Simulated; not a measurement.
HgSe:
```xyz
2
Lattice="0.0000 3.0916 3.0916 3.0916 0.0000 3.0916 3.0916 3.0916 0.0000" Properties=species:S:1:pos:R:3 pbc="T T T"
Se     4.6374     4.6374     4.6374
Hg     0.0000     0.0000     0.0000
```

Relaxed with r²SCAN.

Q: Map the valence electron density (e/Å³), cut off at 2 on the plane through (0.750, 0.750, 0.750) spanned by u = [1, 0, 0] and v = [-1, 1, 1] in lattice vectors, from r²SCAN (plane waves, PAW).

A: x is the fraction of u, y of v (the angle between them is 90°; rows are the nearest grid lines); atoms in the plane: Se at (0.00, 0.00), Hg at (0.50, 0.25).
```
y \ x   0.000  0.0909  0.182  0.273  0.364  0.455  0.545  0.636  0.727  0.818  0.909   1.00
------  -----  ------  -----  -----  -----  -----  -----  -----  -----  -----  -----  -----
1.00     2.00    2.00   1.02  0.328  0.137  0.096  0.096  0.137  0.328   1.02   2.00   2.00
0.935    2.00    2.00  0.688  0.231  0.078  0.039  0.039  0.078  0.231  0.688   2.00   2.00
0.839   0.536   0.420  0.214  0.084  0.031  0.014  0.014  0.031  0.084  0.214  0.421  0.536
0.774   0.166   0.136  0.079  0.038  0.017  0.010  0.010  0.017  0.037  0.080  0.136  0.166
0.677   0.035   0.031  0.022  0.016  0.012  0.011  0.011  0.012  0.016  0.022  0.031  0.035
0.613   0.016   0.015  0.015  0.015  0.017  0.020  0.020  0.017  0.015  0.015  0.015  0.016
0.548   0.010   0.011  0.014  0.022  0.033  0.042  0.042  0.033  0.022  0.014  0.011  0.010
0.452   0.010   0.014  0.030  0.072  0.154  0.237  0.238  0.152  0.072  0.030  0.014  0.010
0.387   0.016   0.024  0.062  0.200  0.639   1.57   1.58  0.635  0.199  0.062  0.024  0.016
0.323   0.035   0.046  0.119  0.502   2.00   2.00   2.00   2.00  0.503  0.118  0.047  0.035
0.226   0.166   0.166  0.221  0.750   2.00   2.00   2.00   2.00  0.750  0.222  0.166  0.166
0.161   0.536   0.465  0.360  0.499   2.00   2.00   2.00   2.00  0.501  0.360  0.465  0.536
0.0645   2.00    2.00  0.797  0.364  0.278  0.363  0.364  0.277  0.365  0.797   2.00   2.00
0.000    2.00    2.00   1.02  0.328  0.137  0.096  0.096  0.137  0.328   1.02   2.00   2.00
```

The density is the valence pseudo-density with augmentation charge, so density and ELF within about 1 Å of a nucleus are not all-electron values.

Space group F-43m (zinc blende). The cell was relaxed with r²SCAN under the symmetry of its start; of distortions, only those at the zone centre were tested. Spin–orbit coupling is left out wherever it is not named.

Potentials: the later of the program's two PAW sets.
